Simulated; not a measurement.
ZnS in space group P3m1 (No. 156; Pearson symbol hP16) at seven volumes, PBE (plane waves, PAW), shape and atoms relaxed at each. One row is withheld.

| V (Å³/atom) | P (GPa) | gap on the k-mesh (eV) |
|---|---|---|
| 18.358 | 8.06 | 2.46 |
| 18.963 | ? | ? |
| 19.568 | 2.26 | 2.18 |
| 20.173 | 0.00 | 2.04 |
| 20.779 | -1.92 | 1.92 |
| 21.384 | -3.55 | 1.79 |
| 21.989 | -4.93 | 1.68 |

Task: Fit the shown pressures and predict the withheld one.

Result: P = (3/2)B₀(x^(7/2) − x^(5/2))[1 + (3/4)(B′ − 4)(x − 1)] with x = (V₀/V)^(2/3). Least squares on the six rows gives V₀ = 20.173 Å³/atom, B₀ = 69.3 GPa, B′ = 4.45. At V = 18.963, x = 1.0421 and P = 4.92 GPa. The run itself gave 4.92 GPa.

Task: Do the same for the gap.

Result: A parabola in y = ln(V/V₀) gives E_g = 2.04 + (-4.3)y + (1)y² eV; at y = -0.0619 that is 2.32 eV. The run gave 2.32 eV.

The workflow started from a Materials Project entry (that database holds measured and hypothetical structures alike); the Crystallography Open Database files this formula in space group No. 156, but the cells were not matched. It is not the phase usual at ambient conditions (space group No. 186, 216). The PBE relaxation kept the symmetry of its start; whether a distortion lowers the energy is not shown.

Potentials: the later of the program's two PAW sets.
